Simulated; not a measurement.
CsI$_{3}$:
```cif
data_Cs4I12
_chemical_formula_sum 'Cs4 I12'
_space_group_name_H-M_alt 'Pnma'
_space_group_IT_number 62
_space_group_name_Hall '-P 2ac 2n'
_cell_length_a 11.13510
_cell_length_b 6.96954
_cell_length_c 10.30020
_cell_angle_alpha 90.000
_cell_angle_beta 90.000
_cell_angle_gamma 90.000
loop_
_atom_site_label
_atom_site_type_symbol
_atom_site_symmetry_multiplicity
_atom_site_Wyckoff_symbol
_atom_site_fract_x
_atom_site_fract_y
_atom_site_fract_z
_atom_site_occupancy
Cs1 Cs 4 c 0.32395 0.25000 0.03271 1
I1 I 4 c 0.16548 0.25000 0.36335 1
I2 I 4 c 0.12709 0.75000 0.05271 1
I3 I 4 c 0.06778 0.25000 0.76244 1
```

Relaxed at zero pressure with the unnamed program at the r²SCAN level (PAW).

Q: The volume is lowered by 9 % and shape and atoms relax at that volume. What pressure results, and how do the axes share the change?

A: 1.0 GPa; a -2.4 %, b -3.9 %, c -3.0 %; the energy rises by 12 meV/atom.

Q: The gap sampled on the k-mesh is 2.14 eV before. And after?

A: 2.09 eV.

Q: Give the new structure.

A: 
Space group Pnma (No. 62); a = 10.869 Å, b = 6.696 Å, c = 9.996 Å, α = 90.00°, β = 90.00°, γ = 90.00°

```json
[
 {"atom": "Cs", "site": "4c", "symmetry": ".m.", "x": "0.3282", "y": "0.2500", "z": "0.0314"},
 {"atom": "I", "site": "4c", "symmetry": ".m.", "x": "0.1628", "y": "0.2500", "z": "0.3544"},
 {"atom": "I", "site": "4c", "symmetry": ".m.", "x": "0.1241", "y": "0.7500", "z": "0.0475"},
 {"atom": "I", "site": "4c", "symmetry": ".m.", "x": "0.0736", "y": "0.2500", "z": "0.7612"}
]
```

The phase is kept; no other phase was compared at this pressure.

The workflow started from a Materials Project entry (that database holds measured and hypothetical structures alike); the Crystallography Open Database files this formula in space group No. 62, but the cells were not matched. Its standing as an ambient phase is unchecked. The cell was relaxed with r²SCAN under the symmetry of its start; its stability against distortions is not shown here. Scalar-relativistic: spin–orbit coupling is off unless named, which matters more the heavier the elements.

Potentials: the later of the program's two PAW sets.
